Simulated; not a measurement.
A geometry of TiNi away from equilibrium: step 2 of the relaxation of a generated cell, TiNi placed in the AFLOW prototype AB_oP8_62_c_c (B16, as in GeS). Computed with PBEsol (plane waves to 420 eV, PAW, scalar-relativistic). Γ-centred k-mesh 4×10×9 on the run's cell (coarser than for final values), Fermi–Dirac smearing 0.05 eV.

```xyz
8
Lattice="9.1021 0.0000 0.0000 0.0000 3.1303 0.0000 0.0000 0.0000 3.8083" Properties=species:S:1:pos:R:3:forces:R:3 pbc="T T T" free_energy=-33116.411 pressure_GPa=5.4
Ni     3.5369     0.7826     1.4176    1.7924    0.0000    1.0996
Ni     8.0879     0.7826     0.4865    1.7924    0.0000   -1.0996
Ni     5.5652     2.3477     2.3907   -1.7924    0.0000   -1.0996
Ni     1.0141     2.3477     3.3218   -1.7924    0.0000    1.0996
Ti     1.2975     0.7826     1.5741   -0.5698    0.0000   -0.5658
Ti     5.8486     0.7826     0.3301   -0.5698    0.0000    0.5658
Ti     7.8045     2.3477     2.2342    0.5698    0.0000    0.5658
Ti     3.2535     2.3477     3.4782    0.5698    0.0000   -0.5658
```

Positions in Å, forces in eV/Å, free energy of the cell in eV (comparable only within this code, potentials and settings). Largest force: 2.10 eV/Å, on Ni1, Ni2, Ni3, Ni4 (atoms numbered as listed); the geometry lies 0.30 eV/atom above the end of its relaxation.

Spin-polarised start, with parallel moments on Ni.

No spin polarisation in the result: the starting moments vanished. A magnetic state may lie lower.

The run could not lose the symmetry of its start, so the end can be a saddle point.

The end of the path is a generated cell of TiNi: the first start was made by placing the elements on the sites of a structure type, and the end was not matched to a known phase here, so it may be hypothetical. Known forms of TiNi include space group No. 221.
